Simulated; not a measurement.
Problem. CdSe (rock salt, Fm-3m) is relaxed with plane-wave PAW PBEsol. What lattice parameters of the conventional cell result?

Solution. a = 5.628 Å.

Problem. Is it a metal or does it have a gap at this level?

Solution. No gap at this level.

This is a known high-pressure phase of the composition, computed here at zero pressure and temperature. The PBEsol relaxation kept the symmetry of its start; of distortions, only those at the zone centre were tested. Spin–orbit coupling is left out wherever it is not named.

Potentials: the later of the program's two PAW sets.
